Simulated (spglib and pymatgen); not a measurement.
Te₂Pt: one structure

```
CELL_PARAMETERS angstrom
      4.04697     0.00000     0.00000
     -2.02349     3.50478     0.00000
      0.00000     0.00000     5.47844
ATOMIC_POSITIONS crystal
  Te 0.66667 0.33333 0.75086
  Te 0.33333 0.66667 0.24914
  Pt 0.00000 0.00000 0.00000
```

Task: Give the reciprocal lattice vectors (with 2π) and the volume of the Brillouin zone.

Result: rows in 1/Å:
```
1.5526  0.8964  0.0000
0.0000  1.7927  0.0000
0.0000  0.0000  1.1469
```

Zone volume 3.192 Å⁻³.

Task: Reduce the Γ-centred 6×6×4 Monkhorst–Pack mesh by symmetry and time reversal: how many points are left?

Result: 24 of 144.

Coordinates from mp-399 of the Materials Project (computed, not measured). (spglib and pymatgen; tolerance 0.01 Å.)
